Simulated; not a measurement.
TlBr:
```yaml
crystal:
  lattice:
    - [3.97975, 0.00000, 0.00000]
    - [0.00000, 3.97975, 0.00000]
    - [0.00000, 0.00000, 3.97975]
  atoms:
    - { symbol: Tl, position: [0.00000, 0.00000, 0.00000] }
    - { symbol: Br, position: [0.50000, 0.50000, 0.50000] }
```

Relaxed with PBE+D3(BJ).

Q: Give charges and volumes of the independent atoms from Bader basins, DFT-PBE+D3(BJ) with PAW potentials.

A: 

| atom | Bader charge (e) | Bader volume (Å³) |
|---|---|---|
| Tl1 | +0.65 | 29.6 |
| Br2 | -0.65 | 33.4 |

Space group Pm-3m (CsCl type). The cell was relaxed with PBE+D3(BJ) under the symmetry of its start; phonons on a q-mesh show no instability. Spin–orbit coupling is left out wherever it is not named.

Potentials: the later of the program's two PAW sets.
